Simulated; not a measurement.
## KAg$_{2}$AsO$_{4}$: levels and charges under dearer methods

A database entry relaxed whole under r2SCAN at zero pressure (I-42m, No. 121):

```
K Ag As O
1.0
    -2.96700    2.96700    3.47149
     2.96700   -2.96700    3.47149
     2.96700    2.96700   -3.47149
K Ag As O
1 2 1 4
Direct
  0.50000 0.50000 0.00000
  0.25000 0.75000 0.50000
  0.75000 0.25000 0.50000
  0.00000 0.00000 0.00000
  0.02765 0.69404 0.00000
  0.30596 0.30596 0.33362
  0.69404 0.02765 0.00000
  0.97235 0.97235 0.66638
```

Its volume is 15.28 Å³ an atom, -0.9 % against the entry's 15.42, a measured cell (2004, 293 K).

Single points on this cell with plane-wave PAW DFT (r2SCAN 500 eV, hybrids 420 eV; fermi-dirac occupations of width 0.020 eV; no moments): r2SCAN on a 8×8×8 Γ-centred mesh; HSE06 on a 4×4×4 Γ-centred mesh; PBE0 on a 4×4×4 Γ-centred mesh.

Q: What does each level give for gap and charges?

A: The runs give:

```json
{"level": "r2SCAN", "gap (eV), or kind": "0.66", "pressure (GPa)": "0.0", "Bader charge of K (e)": "+0.85", "Bader charge of Ag (e)": "+0.64", "Bader charge of As (e)": "+2.76", "Bader charge of O (e)": "-1.22"}
{"level": "HSE06", "gap (eV), or kind": "1.80", "pressure (GPa)": "0.7", "Bader charge of K (e)": "+0.86", "Bader charge of Ag (e)": "+0.65", "Bader charge of As (e)": "+2.81", "Bader charge of O (e)": "-1.24"}
{"level": "PBE0", "gap (eV), or kind": "2.53", "pressure (GPa)": "0.6", "Bader charge of K (e)": "+0.86", "Bader charge of Ag (e)": "+0.65", "Bader charge of As (e)": "+2.81", "Bader charge of O (e)": "-1.24"}
```

Under r2SCAN the gap is 0.66 eV, over mesh and band path. HSE06 moves it by +1.14 eV and PBE0 by +1.87 eV; PBE0 keeps its exact exchange at long range, which widens the gap over HSE06's by 0.72 eV on their common mesh. The charge on As goes from +2.76 to +2.81 e under HSE06.

Caveats: the relaxation kept the start's symmetry; HSE06 is read on its mesh and at the zone's corners, PBE0 on its mesh alone; hybrid pressures are good to a few tenths of a GPa; no spin-orbit coupling, which narrows gaps of heavier elements; pressure is positive in compression.

Cost: 4 timed runs behind this (inputs of 8 atoms) needed 57 s to 3.2 min of wall time each, on 2 threads of AMD EPYC 9R14 (Zen 4). Launch command: `dft run input.yaml --threads 2 --pin off --max-ram 5632MiB --backend cpu --events-out ev --progress --plain --runs-dir out`. The hosts were shared, and the program was a development build.
